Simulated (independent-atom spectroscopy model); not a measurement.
Simulated microprobe data: single-scattering Monte Carlo (8000 tracks, Dirac elastic cross sections, Joy-Luo stopping), k-ratios against notional pure-element standards, absorption on the way out, no fluorescence or Coster-Kronig feeding. H to Be give no line.

Question: At 20 keV and take-off angle 40° a compound of density 9.711 g/cm³ gives the k-ratios Ge Lα 0.251, Rh Lα 0.518. It holds only these elements. What is its simplest formula?

Answer: The composition follows by iterating the matrix correction: GeRh, with mass fractions Ge 41.4 %, Rh 58.6 %. The matrix corrections, mass fraction over k-ratio, are Ge 1.65, Rh 1.13; the escaping fractions of the generated X-rays are Ge 0.36, Rh 0.71.

Run: 0.94 s of CPU time on 1 thread of Intel(R) Xeon(R) Processor @ 2.60GHz (shared host), peak memory 0.87 GiB. The time includes the standards where they had not yet been cached.
